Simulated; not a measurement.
# Energy ranking of IrBr₂F structures

The calculation used DFT PBE, scalar-relativistic, plane waves, PAW. All cells share a 420 eV cutoff and Γ-centred k meshes spaced at most about 0.3 Å⁻¹ (about 0.25 or finer for metals, 2π included). Spin is collinear in cells that carry moments; the others ran without spin or lost their moments.

Energies over the elements count from the elements' standard structures at the same level (F₂ as a molecule), with no fitted energy shifts. The references include crystalline Br.

Temperature and zero-point effects are left out. Only the structures computed here compete, so a lower one can exist. The k mesh leaves some 4 meV/atom of noise in the energy of each metallic cell. No dispersion correction is applied, so the spacing and binding between layers, chains or molecules are poorly described (P2_1/m, P4/nmm, C2/m), and this can change margins and order among such cells. Spin–orbit coupling, which can matter for Ir, is left out. A magnetic state wasn't ruled out in cells without spin, among them P2_1/m. The reference form of Br is held partly by dispersion forces, which this level lacks. Another magnetic order may lie lower.

Invented guesses were relaxed alike, and ends that match in structure, energy and magnetic state were merged. ΔE counts from the first row. Coordination counts Br or F atoms around Ir (for each partner element, those within 1.25 times its shortest distance or 1.15 times the sum of covalent radii, where it is the nearest in units of that sum or under 1.3).

| # | reached from | type and space group | atoms | Å³/atom | coordination | ΔE (meV/atom) | gap on mesh (eV) | moments |
| --- | --- | --- | --- | --- | --- | --- | --- | --- |
| 1 | a relaxed cell, shaken at random and relaxed again | P2_1/m (No. 11) | 8 | 24.0 | Ir 6 | 0 | 0.00 | none |
| 2 | random cell | P4/nmm (No. 129) | 8 | 24.4 | Ir 6 | 4 | 0.00 | parallel, 0.2 μB |
| 3 | random cell | P4/mmm (No. 123) | 4 | 26.5 | Ir 6 | 70 | 0.00 | parallel, 0.7 μB |
| 4 | random cell | C2/m (No. 12) | 4 | 33.4 | Ir 4 | 124 | 0.00 | parallel, 0.8 μB |

The first two are tied within the noise. The first: Space group P2_1/m (No. 11), monoclinic, a = 5.096 Å, b = 5.150 Å, c = 7.441 Å, β = 100.7°. Ir has 1 F at 2.00 Å, 1 Br at 2.36 Å and 4 Br at 2.59–2.62 Å; around Br on its first site lie 4 Ir at 2.59–2.62 Å and 4 F at 2.96–2.99 Å; around Br on its second site lies 1 Ir at 2.36 Å; around F lie 1 Ir at 2.00 Å and 4 Br at 2.96–2.99 Å. Its energy over the elements is −0.26 eV/atom. Whether it is stable depends on the other phases of the system, which aren't compared here. An observed structure of this formula, if there is one, may be missing.

Space group P2_1/m (No. 11). a = 5.096 Å, b = 5.150 Å, c = 7.441 Å, α = 90.00°, β = 100.70°, γ = 90.00°
```tsv
atom	site	symmetry	x	y	z
Ir	2e	m	0.2311	0.7500	0.9322
Br	2e	m	0.2493	0.2500	0.9989
Br	2e	m	0.1557	0.7500	0.6094
F	2e	m	0.3066	0.7500	0.2063
```

The second: Space group P4/nmm (No. 129), tetragonal, a = 5.105 Å, c = 7.499 Å. Ir has 1 F at 2.01 Å, 1 Br at 2.36 Å and 4 Br at 2.60 Å; Br on a site of symmetry -4m2 has 4 Ir at 2.60 Å and 4 F at 2.96 Å; Br on a site of symmetry 4mm has 1 Ir at 2.36 Å; around F lie 1 Ir at 2.01 Å and 5 Br at 2.96–3.13 Å. Counting Br or F atoms around Ir, the first and the second both have Ir 6. Cells relaxed within their symmetry can be saddle points.
